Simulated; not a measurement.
CuCl:
```cif
data_ClCu
_chemical_formula_sum 'Cu1 Cl1'
_space_group_name_H-M_alt 'P 1'
_space_group_IT_number 1
_cell_length_a 3.74053
_cell_length_b 3.74053
_cell_length_c 3.74053
_cell_angle_alpha 60.000
_cell_angle_beta 60.000
_cell_angle_gamma 60.000
loop_
_space_group_symop_operation_xyz
  'x, y, z'
loop_
_atom_site_label
_atom_site_type_symbol
_atom_site_fract_x
_atom_site_fract_y
_atom_site_fract_z
_atom_site_occupancy
Cu1 Cu 0.00000 0.00000 0.00000 1
Cl1 Cl 0.75000 0.75000 0.75000 1
```

Relaxed with PBEsol.

Problem. Decompose the optical modes at the zone centre into irreducible representations, and say which are infrared and Raman allowed.

Solution. Point group -43m: Γ_opt = T2. Infrared: T2. Raman: T2.

Problem. Assign frequencies (DFPT, the unnamed program at the PBEsol level (PAW); without the LO–TO term).

Solution. T2 168 cm⁻¹.

Space group F-43m (zinc blende). The cell was relaxed with PBEsol under the symmetry of its start; phonons on a q-mesh show no instability. No spin polarisation was allowed.

Potentials: the earlier of the program's two PAW sets. The files were generated under PBE; for other functionals the program regenerates the frozen cores, and for LDA and PBEsol the local potential too.
